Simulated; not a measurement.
# Formation energy of NaTl-type AcAl

Level of theory: DFT, PBEsol, scalar-relativistic, no spin polarisation; plane waves to 600 eV with PAW datasets, Γ-centred 8×8×8 mesh, 0.05 eV Gaussian smearing. The datasets are the program's generated set soft_2.

The start was a prototype's sites filled with these elements, not a measured cell.

Symmetry: Fd-3m, No. 227, cubic system. The conventional cell has a = 7.732 Å, b = 7.732 Å, c = 7.732 Å, α = 90.00°, β = 90.00°, γ = 90.00°. Around Ac (site symmetry -43m) lie 4 Ac at 3.35 Å and 4 Al at 3.35 Å. Around Al (site symmetry -43m) lie 4 Ac at 3.35 Å and 4 Al at 3.35 Å. (Shells end 15 % past the nearest neighbour.)

The elements were computed in their standard states with the same datasets, cutoff and functional (metals past bismuth relaxed, though not below 94.5 % of their measured volumes, the rest of the way estimated from pressure and bulk modulus). Total energies depend on the potentials used, so only differences within one code and one set of settings carry meaning.

Energy of the relaxed cell (4 atoms, smearing extrapolated to zero): -32764.857 eV. Elements, in eV/atom: Ac -15858.377, Al -524.545.

Q: What is the formation energy?

A: [-32764.857 − (2 × -15858.377 + 2 × -524.545)] / 4 = 0.25 eV/atom, or 24 kJ per mole of atoms.

The value is for 0 K, without zero-point energy. A positive value means that this structure is unstable even against the elements at this level.

No spin–orbit coupling, a notable omission for heavy elements. A displaced or strained copy of the relaxed cell lay 1.4 meV/atom lower, so the structure isn't a true minimum at this level, unless the mesh, which matters in a metal, makes it so.

Run times: 6 of the runs behind this (PBEsol single point; inputs of 4 atoms) took 7.1 to 32 s of wall time each (median 10 s), on 4 threads (processor not recorded). Launch command: `dft run input.yaml --threads 4 --pin off --max-ram 4096MiB --backend cpu --events-out ev --progress --plain --runs-dir out`. The program was a development build.
